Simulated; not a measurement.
SnTeO3:
```xyz
10
Lattice="3.2649 1.8850 4.7421 -3.2649 1.8850 4.7421 0.0000 -3.7700 4.7421" Properties=species:S:1:pos:R:3 pbc="T T T"
Sn     0.0000     0.0000     7.5396
Sn     0.0000     0.0000     0.4265
Te     0.0000     0.0000    11.5885
Te     0.0000     0.0000     4.4754
O      0.7731    -1.3591     5.6076
O      0.7905     1.3491     5.6076
O     -1.5636     0.0100     5.6076
O     -1.7013    -1.8750     7.9786
O     -0.7731     2.4109     7.9786
O      2.4744    -0.5359     7.9786
```

Relaxed with PBE. Special points in fractions of this cell's reciprocal vectors: Γ (0.000, 0.000, 0.000); T (0.500, 0.500, 0.500); H2 (0.728, 0.272, 0.500); H0 (0.500, -0.272, 0.272); L (0.500, 0.000, 0.000); S0 (0.386, -0.386, 0.000); S2 (0.614, 0.000, 0.386); F (0.500, 0.000, 0.500).

Task: List the band energies nearest the valence-band maximum at these points for the unnamed program at the PBE with spin–orbit coupling level (PAW).

Result: In eV from the valence-band maximum; about four levels below and three above (degenerate sets whole), none deeper than 8.9 eV; points with the same levels are listed once.

| k | below | above |
|---|---|---|
| Γ | -0.22 -0.22 0.00 0.00 | 2.50 2.50 2.94 2.94 |
| T | -0.15 -0.15 -0.15 -0.15 | 3.24 3.24 3.24 3.24 |
| H2 | -0.26 -0.26 -0.25 -0.25 | 2.62 2.62 2.73 2.73 |
| L | -0.39 -0.39 -0.38 -0.38 | 2.81 2.81 2.99 2.99 |
| S0 | -0.32 -0.30 -0.22 -0.20 | 2.37 2.48 2.81 |
| F | -0.16 -0.16 -0.15 -0.15 | 2.45 2.45 2.89 2.89 |

Space group R3c. The start of the workflow was typed in or built on a structure type; neither database checked (COD, Materials Project) lists it. Whether it is the stable phase at ambient conditions was not checked. Symmetry was held in the PBE relaxation; whether a distortion lowers the energy is not shown. The volume moved by 33 % from the start of the relaxation.

Potentials: the later of the program's two PAW sets.
